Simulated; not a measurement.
An input:

Input:
```yaml
crystal:
  lattice:
    - [3.7954252273, 0.0, 0.0]
    - [0.0, 3.7954252273, 0.0]
    - [0.0, 0.0, 3.7954252273]
  atoms:
    - { symbol: Cr, position: [0.5, 0.5, 0.0] }
    - { symbol: Cr, position: [0.0, 0.5, 0.5] }
    - { symbol: Cr, position: [0.5, 0.0, 0.5] }
    - { symbol: Ni, position: [0.0, 0.0, 0.0] }
    - { symbol: B, position: [0.5, 0.5, 0.5] }
kpoints:
  mp_grid: { grid: [11, 11, 11] }
basis: { xc_grid: 2 }
hamiltonian:
  xc: pbesol
  pseudopotentials: { paw: { folder: ./paw }, kind: paw }
scf:
  occupations: { method: gaussian, width: 0.05 }
relax:
  f_tol: 0.002
  max_steps: 60
  cell: { stress_tol: 0.03 }
output: { eigenvalues: true }
```

How many symmetry operations and irreducible k-points will the run report?

48 operations, 56 of 1331 k-points.

With a cutoff of 420 eV, how many plane waves at Γ?

1045.

It took very roughly 14 core-seconds on shared server cores.

Space group Pm-3m (anti-perovskite). The start of the workflow was typed in or built on a structure type; neither database checked (COD, Materials Project) lists it. Its standing as an ambient phase is unchecked. Symmetry was held in the PBEsol relaxation; whether a distortion lowers the energy is not shown. The run is not spin-polarised. Its formation energy is positive at this level, so at this level the compound is unstable against the elements.

Potentials: the earlier of the program's two PAW sets. The files were generated under PBE; for other functionals the program regenerates the frozen cores, and for LDA and PBEsol the local potential too.

The program is a plane-wave DFT code.
